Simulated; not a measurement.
A starting guess for BeSnN$_{2}$:

```
CELL_PARAMETERS angstrom
      1.47593     0.85213     4.88709
     -1.47593     0.85213     4.88709
      0.00000    -1.70426     4.88709
ATOMIC_POSITIONS crystal
  Be 0.00000 0.00000 0.00000
  Sn 0.50000 0.50000 0.50000
  N  0.75853 0.75853 0.75853
  N  0.24147 0.24147 0.24147
```

Task: What pressure and largest force component does r²SCAN+D4 (plane waves, PAW) find here?

Result: 35.8 GPa and 5.51 eV/Å.

Task: Cell and atoms are relaxed under the start's symmetry. What changes?

Result: The volume grows by 3.7 % and the energy changes by -324 meV/atom; space group R-3m. Structure at the end of this first relaxation, on a 9×9×9 k-mesh:
```
CELL_PARAMETERS angstrom
      1.51818     0.87652     4.78968
     -1.51818     0.87652     4.78968
      0.00000    -1.75304     4.78968
ATOMIC_POSITIONS crystal
  Be 0.00000 0.00000 0.00000
  Sn 0.50000 0.50000 0.50000
  N  0.74412 0.74412 0.74412
  N  0.25588 0.25588 0.25588
```

The start of the workflow was typed in or built on a structure type; neither database checked (COD, Materials Project) lists it. Its standing as an ambient phase is unchecked. Symmetry was held in the r²SCAN+D4 relaxation; its stability against distortions is not shown here. Spin–orbit coupling is left out wherever it is not named.

Potentials: the earlier of the program's two PAW sets. The files were generated under PBE; for other functionals the program regenerates the frozen cores, and for LDA and PBEsol the local potential too.
